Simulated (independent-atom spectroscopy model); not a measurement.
Ion backscattering of TbFeSi

Material: TbFeSi, density 7.65 g/cm³ (from a DFT-relaxed cell). Simulated ion backscattering from a thin film (Rutherford cross sections with L'Ecuyer screening, mean atomic weights, no energy loss or resonances); ideal resolution, and atoms about as light as the ion give no peak.

Input settings:

```yaml
task: "rbs"
elements: ["Tb", "Fe", "Si"]
counts: [1, 1, 1]
density: 7.65   # g/cm^3
ion: "He"
ion_energy: 1.0   # MeV
scattering_angle: 150   # deg
```

Conditions: 1 MeV ⁴He ions, scattering angle 150°.

```tsv
energy (keV)	assignment	relative intensity	kinematic factor	cross section (b/sr)
585	Si	4.6	0.5852	1.12
765	Fe	16.2	0.7649	3.96
910	Tb	100.0	0.9103	24.5
```

Question: How do the shares of the listed intensity compare with the atomic fractions?

Answer: Tb: 82.8 % of the intensity, 33.3 % of the atoms; Fe: 13.4 % of the intensity, 33.3 % of the atoms; Si: 3.8 % of the intensity, 33.3 % of the atoms. The Rutherford cross section grows roughly as Z².
